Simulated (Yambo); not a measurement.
Material: a free-standing MoSe₂/WSe$_{2}$ heterobilayer (symmetry P3m1, slab cell 29.2 Å high); a = b = 3.283 Å, c = 29.200 Å, α = β = 90.00°, γ = 120.00° (6 atoms in the cell). The two layers were stacked on one mean lattice constant, in the stacking of the first one's bulk, and relaxed with PBE+D3(BJ) in a cell 29.2 Å high, with the Coulomb interaction truncated along z.

With PBE (stringent potentials; pw.x of Quantum ESPRESSO, ONCV potentials, no spin-orbit coupling), the gap between the mesh's edge points (Γ → (0.167, 0.167)) is 1.167 eV.

Q: Estimate the G0W0 gap between the same points from Yambo (6×6×1 Γ-centred k mesh, bands 39 to 226 and a 6 Ry block in the screening, 226 bands in G with the Bruneval-Gonze terminator, plasmon pole fitted at 27.2 eV, slab-truncated Coulomb interaction, stochastic integration of W near q = 0).

A: The correction is 0.353 eV, giving 1.521 eV, 1.3 times the PBE value.  Convergence of the G0W0 settings was not tested. Without spin-orbit coupling, band edges of such heavy elements can be off by tenths of an eV.
